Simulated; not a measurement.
**fluorite-structured ThI₂**

Method: PBEsol, scalar-relativistic; no spin polarisation; PAW, 420 eV, 8×8×8 k-mesh, Gaussian smearing of 0.05 eV; PAW files: the program's generated set soft_2.

```
CELL_PARAMETERS angstrom
0.00000 3.74499 3.74499
3.74499 0.00000 3.74499
3.74499 3.74499 0.00000
ATOMIC_POSITIONS crystal
Th 0.00000 0.00000 0.00000
I 0.25000 0.25000 0.25000
I 0.75000 0.75000 0.75000
```

The cell came from substitution into a structure type; whether the compound takes it is for experiment to say.

The run above is the reference. The same cell was run again with other input settings; several of them aren't fit for production, so the rows show the settings' effect and aren't properties of the material.

| keys changed | outcome | ΔE (meV/atom) | P (GPa) | gap on the mesh (eV) | cell moment (μB) | largest force component (eV/Å) | SCF iterations | rough core-seconds | new warnings |
| --- | --- | --- | --- | --- | --- | --- | --- | --- | --- |
| none (reference) | converged | 0.0 | 0.0 | metal | – | 0.000 | – | – | – |
| scf.occupations.method: "gaussian" → "cold"; scf.occupations.width: 0.05 → 0.1 | converged | -0.3 | -0.1 | metal | – | 0.000 | 8 | 10 | – |
| kpoints.mp_grid.grid: [8, 8, 8] → [4, 4, 4] | converged | 4.7 | 0.1 | metal | – | 0.000 | 9 | 5 | – |
| kpoints.mp_grid.grid: [8, 8, 8] → [12, 12, 12]; hamiltonian.hubbard: {"sites": [{"species": "Th", "l": "f", "u_eff": 5.0}], "double_counting": "fll"} | converged | – | 2.0 | metal | – | 0.000 | 11 | 50 | filled band counts differ across k points |
| hamiltonian.dispersion: "d3bjatm" | converged | – | -1.9 | metal | – | 0.000 | 8 | 14 | – |
| scf.eigensolver.kind: "davidson"; basis.precision: "f64"; scf.initial_density.chi_scale: 0.1; scf.occupations.method: "gaussian" → "methfessel_paxton"; scf.occupations.width: 0.05 → 0.001 | converged | 0.0 | 0.0 | metal | – | 0.000 | 15 | 20 | – |
| accuracy: "medium" | converged | 0.0 | 0.0 | metal | – | 0.000 | 8 | 10 | – |

These changes also left energy (to 0.1 meV/atom), pressure, gap, moment and forces as in the reference: scf.eigensolver.kind: "davidson"; basis.precision: "f64".

ΔE is the energy with the smearing extrapolated to zero. It is left out where the change alters the Hamiltonian or the spin treatment. The varied runs start from atomic densities (corrected by the program's trained start where that serves), with the default search for lower states unless a row changes it.

(1) What happens with these changes: scf.algorithm: "direct_min"; crystal.symmetry: {"detect": false}; scf.occupations.width: 0.05 → null; scf.occupations.method: "gaussian" → "tetrahedron"?

Answer:

(1) outcome refused, SCF iterations 0, rough core-seconds 0.1. Message: inconsistent input (scf.algorithm, scf.occupations.method): direct minimisation with tetrahedron occupations — the free energy that is minimised is that of smeared or fixed occupations, and a tetrahedron fill has neither; use a smearing scheme or fixed occupations, or the default algorithm without …

The pair part of a dispersion correction pulls inward (a three-body part mostly pushes out), and in metals and ionic crystals with large ions it often overbinds.

Of the reference: No spin–orbit coupling, a notable omission for heavy elements. Compounds of this kind are often insulators, so the metal found may come from the functional, which lacks a U or exact exchange, or from the structure.

Hardware used for the timed runs behind this: 4 threads of Arm Neoverse N1. The hosts were shared, and the program was a development build.
